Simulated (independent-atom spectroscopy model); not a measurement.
Calculated for a thin film: kinematic factor at the mean atomic weight, Rutherford cross section in the laboratory frame with L'Ecuyer screening, area = atoms × cross section. Energy loss, isotope splitting and nuclear resonances are left out, resolution is ideal, and atoms about as light as the ion give no peak. Conditions: 0.2 MeV ¹H ions, scattering angle 170°.

**Question.** Which composition gives this spectrum?

```
energy (keV)  relative intensity
       187.8                24.2
       193.4                70.4
       194.5               100.0
```

In this model the signal per atom, relative to the largest, is 0.242 for the peak at 187.8, 0.704 for the peak at 193.4, 1.00 for the peak at 194.5.

A. Nd₃Cu₄Sn₄
B. NdCuSn
C. NdCu₉Sn₄
D. NdCu₅Sn

**Answer.** B. Assignments: 187.8 Cu, 193.4 Sn, 194.5 Nd. Intensity over signal per atom gives Cu 24.2/0.242 ≈ 100, Sn 70.4/0.704 ≈ 100, Nd 100.0/1.00 ≈ 100, in the ratio 1 : 1 : 1.
